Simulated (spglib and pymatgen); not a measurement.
Simulated powder pattern, Fe Kα, λ = 1.93735 Å (kinematic, ideal powder, no thermal factors, no anomalous dispersion; the 14 strongest lines at most, above 1 %, up to 2θ = 90°):

| 2θ (°) | I/Imax (%) |
|---|---|
| 21.52 | 35 |
| 30.84 | 47 |
| 37.91 | 100 |
| 43.85 | 5.5 |
| 54.56 | 72 |
| 54.84 | 60 |
| 59.59 | 16 |
| 64.24 | 6.6 |
| 68.12 | 4.9 |
| 68.60 | 20 |
| 72.72 | 8.2 |
| 76.62 | 8.5 |
| 81.04 | 25 |
| 89.40 | 6.1 |

### Question
Which structure gives this pattern?
A. PtSe2, P-3m1 (No. 164), a = b = 3.7173 Å, c = 5.8201 Å, α = β = 90.00°, γ = 120.00°
B. GePt, Pnma (No. 62), a = 5.7560 Å, b = 3.7300 Å, c = 6.1116 Å, α = β = γ = 90.00°
C. AlPt3, Pm-3m (No. 221), a = b = c = 3.8899 Å, α = β = γ = 90.00°
D. Al3Pt2, P-3m1 (No. 164), a = b = 4.2071 Å, c = 5.1890 Å, α = β = 90.00°, γ = 120.00°

### Answer
D, Al3Pt2, P-3m1 (No. 164), a = b = 4.2071 Å, c = 5.1890 Å, α = β = 90.00°, γ = 120.00°

Other candidates: PtSe2, DFT-relaxed, Materials Project mp-1115; AlPt3, DFT-relaxed, Materials Project mp-188; GePt, DFT-relaxed, Materials Project mp-542640.

Coordinates from mp-10905 of the Materials Project (computed, not measured). Analysis: spglib and pymatgen, 0.01 Å.
